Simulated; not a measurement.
**Troubleshooting: Sc2P2Au2Se8S**

The cell (15 atoms) is Sc2P2Au2Se8S as a small cell with a point defect and displaced atoms (not relaxed).

The calculation used DFT, PBE, PAW, plane waves, scalar-relativistic in a development build ahead of 0.2.0.

```yaml
crystal:
  lattice:
    - [-10.732942, -0.005843, -0.004399]
    - [-0.001529, -5.187426, 3.231109]
    - [0.004234, 5.190595, 3.236194]
  atoms:
    - { symbol: Au, position: [0.498964, 0.569737, 0.584372] }
    - { symbol: Au, position: [0.988126, 0.598957, 0.605523] }
    - { symbol: Sc, position: [0.5011, 0.077498, 0.115997] }
    - { symbol: Sc, position: [0.984933, 0.126614, 0.126522] }
    - { symbol: P, position: [0.251813, 0.414342, 0.836577] }
    - { symbol: P, position: [0.741975, 0.853876, 0.412325] }
    - { symbol: Se, position: [0.756692, 0.911285, 0.781065] }
    - { symbol: Se, position: [0.248926, 0.765899, 0.928366] }
    - { symbol: Se, position: [0.245927, 0.383182, 0.183788] }
    - { symbol: Se, position: [0.75362, 0.208206, 0.45618] }
    - { symbol: Se, position: [0.575441, 0.650907, 0.187377] }
    - { symbol: Se, position: [0.421177, 0.199241, 0.654046] }
    - { symbol: Se, position: [0.916793, 0.666048, 0.218612] }
    - { symbol: Se, position: [0.096822, 0.209548, 0.669705] }
    - { symbol: S, position: [0.701173, 0.375935, 0.930132] }
hamiltonian:
  xc: pbe
  pseudopotentials: { kind: paw }
basis:
  ecutwfc: 420
kpoints:
  mp_grid: { grid: [2, 3, 3] }
scf:
  occupations: { method: fermi_dirac, width: 0.05 }
  lower_state_search: "off"
  algorithm: density_mixing
  max_iter: 100
  mixing: { algorithm: anderson, ndim: 1, beta: 0.7, preconditioner: kerker }
output:
  forces: true
  stress: true
```

The starting density is a sum of atomic densities corrected by a trained network, so it is already close to self-consistency.

Command:
```sh
dft run input.yaml --threads 2 --pin off --max-ram 5120MiB --backend cpu --events-out ev --progress --plain --runs-dir out
```

Time: 7.7 min on 2 threads of Arm Neoverse V1, with other jobs on the host, peak memory 0.94 GiB.

```csv
iteration,Harris–Foulkes energy + 76737 (eV),density residual (eV)
1,0.7956,4.62e-01
2,0.8143,2.03e-01
3,0.7998,5.77e-01
4,0.7759,1.06e+00
5,0.6959,1.97e+00
6,0.6420,3.65e+00
9,0.2141,6.89e+00
10,0.3480,6.56e+00
19,0.2561,6.51e+00
28,0.3611,6.50e+00
37,0.2584,6.50e+00
46,0.3610,6.50e+00
55,0.2583,6.50e+00
64,0.3625,6.49e+00
73,0.2621,6.47e+00
82,0.3633,6.49e+00
91,0.2597,6.49e+00
96,0.3632,6.48e+00
97,0.2598,6.48e+00
98,0.3636,6.50e+00
99,0.2556,6.54e+00
100,0.3567,6.57e+00
```

The run ends with: did not converge after 100 iterations: dr2 = 6.57e0 (threshold 1.00e-7), under the density mixer `anderson` [...]

**Question.** What is going wrong, and which changes make it converge?

**Answer.** The run falls into a cycle of 2 steps and the residual stays around 6e+00 eV: the energy estimate swings by 0.11 eV, as each step overshoots and the next one undoes it. Simple mixing is stable only while β stays under 2 divided by the largest eigenvalue of the (preconditioned) dielectric matrix; here it overshoots. Changes that cure it: a switch to direct minimisation allowed after 20 iterations, with a limit of 100 (29 iterations); mixing history raised to 8 (13 iterations). Makes the iteration stable but too slow for the limit: β lowered to 0.175 (not converged after 100 iterations).
